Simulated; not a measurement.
Relaxed hypothetical Zr (diamond):

```
CELL_PARAMETERS angstrom
      0.00000     6.13721     6.13721
      3.06861     3.06861     6.13721
      3.06861     3.06861     0.00000
ATOMIC_POSITIONS crystal
  Zr 0.00000 0.25000 0.25000
  Zr 0.50000 0.25000 0.25000
  Zr 0.00000 0.00000 0.00000
  Zr 0.50000 0.00000 0.00000
```

The atoms are displaced by Q × the pattern below (from a DFPT mode at X = (0.5, 0.5, 0.0), largest move 1; Q in Å), at fixed cell. It is one choice among 2 degenerate patterns. (q is in reciprocal vectors of the primitive cell; the cell shown is doubled to hold the pattern.)

```tsv
atom	x	y	z
Zr1	0.000	1.000	0.000
Zr2	0.000	-1.000	0.000
Zr3	1.000	0.000	0.000
Zr4	-1.000	0.000	0.000
```

All values below come from PBEsol (plane waves to 420 eV, PAW, scalar-relativistic). k mesh 13×13×13 (Γ-centred), Fermi-Dirac smearing 0.05 eV. With partly filled bands, energies and forces of such displacements shift with the k mesh and the smearing. Zr is run without spin polarisation. Zr was placed on the diamond prototype; in this space group it isn't among the measured cells at hand, so it is a hypothetical phase, unless it forms under other conditions; at ambient pressure Zr is hcp (space group No. 194) at room temperature and bcc (No. 229) at high temperature. Zr was relaxed with its symmetry unable to fall.

```json
[
 {"Q (Å)": "-0.660", "−dE/dQ from forces (eV/Å)": "-7.500"},
 {"Q (Å)": "-0.550", "−dE/dQ from forces (eV/Å)": "-8.443"},
 {"Q (Å)": "-0.440", "−dE/dQ from forces (eV/Å)": "-8.596"},
 {"Q (Å)": "-0.330", "−dE/dQ from forces (eV/Å)": "-7.845"},
 {"Q (Å)": "-0.220", "−dE/dQ from forces (eV/Å)": "-6.255"},
 {"Q (Å)": "-0.110", "−dE/dQ from forces (eV/Å)": "-3.564"},
 {"Q (Å)": "0.000", "−dE/dQ from forces (eV/Å)": "0.000"},
 {"Q (Å)": "0.110", "−dE/dQ from forces (eV/Å)": "3.564"},
 {"Q (Å)": "0.220", "−dE/dQ from forces (eV/Å)": "6.255"},
 {"Q (Å)": "0.330", "−dE/dQ from forces (eV/Å)": "7.845"},
 {"Q (Å)": "0.440", "−dE/dQ from forces (eV/Å)": "8.596"},
 {"Q (Å)": "0.550", "−dE/dQ from forces (eV/Å)": "8.443"},
 {"Q (Å)": "0.660", "−dE/dQ from forces (eV/Å)": "7.500"}
]
```

### Question
What harmonic wavenumber does the curvature at Q = 0 give?

### Answer
159i cm⁻¹. E″ = -33.72 eV/Å², M = Σ mᵢ|uᵢ|² = 364.9 u, ν̃ = 521.5·√(|E″|/M), imaginary since E″ < 0.

(A displaced cell: forces are minus the slopes of the energy, force constants its curvatures, and phonons follow from these.)
